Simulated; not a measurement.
## CdIn: what symmetry allows forces and stress to be

```
Cd In
1.0
     3.08642    0.00000    0.00000
    -1.54321    2.72130   -0.01901
     0.00000   -0.04035    5.74368
Cd In
1 1
Direct
  0.98748 0.97497 0.51269
  0.67918 0.35837 0.98731
```

Method: DFT PBEsol, scalar-relativistic, plane waves, PAW.

Settings: cutoff 420 eV, Γ-centred mesh 14×14×6 on the computed 2-atom cell, Gaussian smearing of 0.10 eV; no spin polarisation.

This distorted cell has space group Cm, with 2 operations.

Question: Without a calculation: in which directions can each atom feel a force?

Answer: A force must be left unchanged by every operation that keeps its atom in place, so it lies in the space that those operations leave fixed. Atoms that the group maps onto each other feel forces of one size.
```csv
atom,site symmetry,operations at the site,equivalent to atom,allowed force (Cartesian)
Cd1,m,2,1,"in the plane normal to (1.00, 0.00, 0.00)"
In2,m,2,2,"in the plane normal to (1.00, 0.00, 0.00)"
```

That leaves 4 independent force components of 6, tied by 2 conditions that the forces sum to zero, so 2 remain. A relaxation in this cell that keeps the symmetry moves the atoms in these directions alone.

Question: And the stress tensor?

Answer: It must be invariant under the point group, which leaves 4 independent components: xz, xy vanish.

Question: Do the computed values obey this?

Answer: Yes. Forces (eV/Å):
```
Cd1  0.000  0.011 -0.241
In2  0.000 -0.011  0.241
```

Stress (GPa, compression positive, xx yy zz yz xz xy): 0.59 0.56 -1.48 -0.05 0.00 0.00. The program imposes the same operations on density, forces and stress, so this confirms the analysis and is no independent test of the calculation.

The PBEsol single point behind this (2 atoms in its input) needed 21 s on one thread (processor not recorded). The program was a development build.
